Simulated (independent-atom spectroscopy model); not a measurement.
Model calculation of the angle-resolved photoelectron peak ratio of a uniform film on a substrate, with effective attenuation lengths from TPP-2M inelastic mean free paths (nominal band gaps) corrected for elastic scattering by the single-scattering albedo, Dirac-Hartree-Slater cross sections, magic-angle geometry in the dipole approximation. Angles are from the surface normal. Film CuO (6.24 g/cm³) on GaN (6.15 g/cm³), photon energy 1253.6 eV, peaks Cu 2p3/2 (film) and Ga 3p3/2 (substrate).

Attenuation lengths: 0.622 nm for the film peak in the film, 1.73 nm for the substrate peak in the film and 1.76 nm in the substrate.

**Question.** The model is R = R∞·[1 − exp(−d/(L_f cos θ))]/exp(−d/(L_s cos θ)), with L_f and L_s the lengths of the film and substrate peaks in the film, and R∞ = 3.120 the ratio of the two bulk signals. How thick is the film?

```
emission angle (°)  film/substrate ratio
                 0                  2.00
                10                  2.03
                20                  2.12
                30                  2.29
                40                  2.57
                45                  2.77
                50                  3.03
                55                  3.37
```

**Answer.** d = 0.43 nm. At normal emission 1 − exp(−d/L_f) = 0.499 and exp(−d/L_s) = 0.780, which gives R ≈ 2.00.
